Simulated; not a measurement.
YB$_{2}$:
```cif
data_B2Y
_chemical_formula_sum 'Y1 B2'
_space_group_name_H-M_alt 'P6/mmm'
_space_group_IT_number 191
_space_group_name_Hall '-P 6 2'
_cell_length_a 3.29667
_cell_length_b 3.29667
_cell_length_c 3.85564
_cell_angle_alpha 90.000
_cell_angle_beta 90.000
_cell_angle_gamma 120.000
loop_
_atom_site_label
_atom_site_type_symbol
_atom_site_symmetry_multiplicity
_atom_site_Wyckoff_symbol
_atom_site_fract_x
_atom_site_fract_y
_atom_site_fract_z
_atom_site_occupancy
Y1 Y 1 a 0.00000 0.00000 0.00000 1
B1 B 2 d 0.33333 0.66667 0.50000 1
```

Relaxed with PBE.

Q: Which orbitals make up the states near the Fermi level in plane-wave PAW PBE?

A: Within 0.5 eV of the Fermi level: Y 4d 59 %, B 2p 37 %. Projections are on Löwdin-orthogonalised atomic valence shells; empty p or d shells of many metals are not among them.

Q: Tabulate the density of states.

A: States/eV per cell of 3 atoms, in 0.25 eV bins, energy from the Fermi level.

| E (eV) | total | B 2p | Y 4d | B 2s |
|---|---|---|---|---|
| -7.85 | 0.91 | 0.25 | 0.22 | 0.39 |
| -7.60 | 0.72 | 0.22 | 0.16 | 0.31 |
| -7.35 | 0.56 | 0.18 | 0.11 | 0.24 |
| -7.10 | 0.42 | 0.14 | 0.07 | 0.18 |
| -6.85 | 0.22 | 0.08 | 0.03 | 0.10 |
| -6.60 | 0.22 | 0.09 | 0.03 | 0.08 |
| -6.35 | 0.35 | 0.16 | 0.06 | 0.11 |
| -6.10 | 0.67 | 0.32 | 0.12 | 0.21 |
| -5.85 | 0.73 | 0.36 | 0.12 | 0.23 |
| -5.60 | 0.71 | 0.36 | 0.11 | 0.21 |
| -5.35 | 0.63 | 0.33 | 0.09 | 0.18 |
| -5.10 | 0.52 | 0.28 | 0.08 | 0.15 |
| -4.85 | 0.49 | 0.26 | 0.08 | 0.12 |
| -4.60 | 0.51 | 0.29 | 0.08 | 0.11 |
| -4.35 | 0.55 | 0.33 | 0.09 | 0.10 |
| -4.10 | 0.60 | 0.37 | 0.10 | 0.09 |
| -3.85 | 0.69 | 0.45 | 0.11 | 0.08 |
| -3.60 | 0.91 | 0.61 | 0.14 | 0.08 |
| -3.35 | 0.85 | 0.61 | 0.13 | 0.06 |
| -3.10 | 1.05 | 0.79 | 0.15 | 0.05 |
| -2.85 | 1.34 | 0.98 | 0.21 | 0.07 |
| -2.60 | 1.35 | 0.98 | 0.23 | 0.06 |
| -2.35 | 1.22 | 0.88 | 0.22 | 0.06 |
| -2.10 | 1.70 | 1.17 | 0.40 | 0.05 |
| -1.85 | 2.24 | 1.50 | 0.60 | 0.04 |
| -1.60 | 2.70 | 1.90 | 0.62 | 0.04 |
| -1.35 | 1.65 | 1.14 | 0.41 | 0.03 |
| -1.10 | 1.09 | 0.76 | 0.28 | 0.02 |
| -0.85 | 1.26 | 0.82 | 0.38 | 0.01 |
| -0.60 | 1.86 | 1.09 | 0.68 | 0.01 |
| -0.35 | 1.26 | 0.55 | 0.66 | 0.01 |
| -0.10 | 1.01 | 0.37 | 0.61 | 0.01 |
| 0.15 | 0.97 | 0.29 | 0.64 | 0.01 |
| 0.40 | 0.83 | 0.22 | 0.58 | 0.00 |
| 0.65 | 0.68 | 0.18 | 0.48 | 0.00 |
| 0.90 | 0.52 | 0.13 | 0.37 | 0.00 |
| 1.15 | 0.37 | 0.09 | 0.27 | 0.00 |
| 1.40 | 0.24 | 0.06 | 0.17 | 0.00 |
| 1.65 | 0.19 | 0.05 | 0.13 | 0.00 |
| 1.90 | 0.32 | 0.09 | 0.21 | 0.00 |
| 2.15 | 0.47 | 0.14 | 0.30 | 0.00 |
| 2.40 | 0.60 | 0.19 | 0.37 | 0.00 |
| 2.65 | 0.94 | 0.34 | 0.54 | 0.03 |
| 2.90 | 1.25 | 0.44 | 0.69 | 0.06 |
| 3.15 | 1.21 | 0.37 | 0.72 | 0.07 |
| 3.40 | 1.12 | 0.30 | 0.71 | 0.06 |
| 3.65 | 1.05 | 0.26 | 0.69 | 0.06 |
| 3.90 | 1.05 | 0.25 | 0.69 | 0.06 |
| 4.15 | 1.13 | 0.27 | 0.73 | 0.07 |
| 4.40 | 1.22 | 0.29 | 0.78 | 0.08 |
| 4.65 | 1.43 | 0.32 | 0.93 | 0.09 |

The workflow started from an entry of the Crystallography Open Database (COD). Whether it is the stable phase at ambient conditions was not checked. The PBE relaxation kept the symmetry of its start; its stability against distortions is not shown here. No spin polarisation was allowed. Scalar-relativistic: spin–orbit coupling is off unless named, which matters more the heavier the elements.

Potentials: the later of the program's two PAW sets.
